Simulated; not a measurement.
Problem. Ga$_{2}$Cu in space group P4/mmm (No. 123; Ga on 2h, Cu on 1a) is relaxed with PBE (plane waves, PAW). What lattice parameters of the conventional cell result?

Solution. a = 2.856 Å, c = 5.854 Å.

Problem. Give the free coordinates with the occupied sites.

Solution. In one choice of origin and axes:

```csv
atom,site,symmetry,x,y,z
Ga,2h,4mm,0.5000,0.5000,0.2838
Cu,1a,4/mmm,0.0000,0.0000,0.0000
```

The workflow started from an entry of the Crystallography Open Database (COD). Whether it is the stable phase at ambient conditions was not checked. The cell was relaxed with PBE under the symmetry of its start; its stability against distortions is not shown here. The run is not spin-polarised. Axis ratios of metals converge slowly with the k-mesh, so a and c are less sure than the volume.

Potentials: the later of the program's two PAW sets.
